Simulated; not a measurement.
MnGe (rock salt, Fm-3m), r²SCAN in a plane-wave PAW code, all energies at zero smearing, with the estimated change up to a 700 eV cutoff added, with one set of potentials and settings (totals compare only within such a set). Cell of 2 atoms (1 Ge, 1 Mn): -8206.835 eV.

```tsv
element	reference phase	E (eV/atom)
Ge	Fd-3m, 2 atoms in the cell	-4302.9041
Mn	Cmcm, 4 atoms in the cell, spin-polarised	-3904.0010
```

Formation energy per atom, worked out: (-8206.835 − 1×(-4302.9041) − 1×(-3904.0010))/2 = 0.035 eV/atom (3 kJ per mol of atoms), at 0 K, without zero-point energy or fitted corrections.

The cell is a constructed one: a structure type filled with these elements; neither database checked (COD, Materials Project) lists it. Whether it is the stable phase at ambient conditions was not checked. The r²SCAN relaxation kept the symmetry of its start; its stability against distortions is not shown here. Spin order of the final state: ferromagnetic, chosen from 5 collinear starts compared on coarse meshes (ties went to the first, and starts can fall back to one state), not a proven ground state. Other orbital occupations within this spin state were not tried. The references are the lowest solids computed at this level, not always the standard phases. The manganese reference at this level is an antiferromagnetic Cmcm phase, not α-Mn (plain r²SCAN puts it about 0.13 eV/atom below the α-Mn state found).

Potentials: the later of the program's two PAW sets.
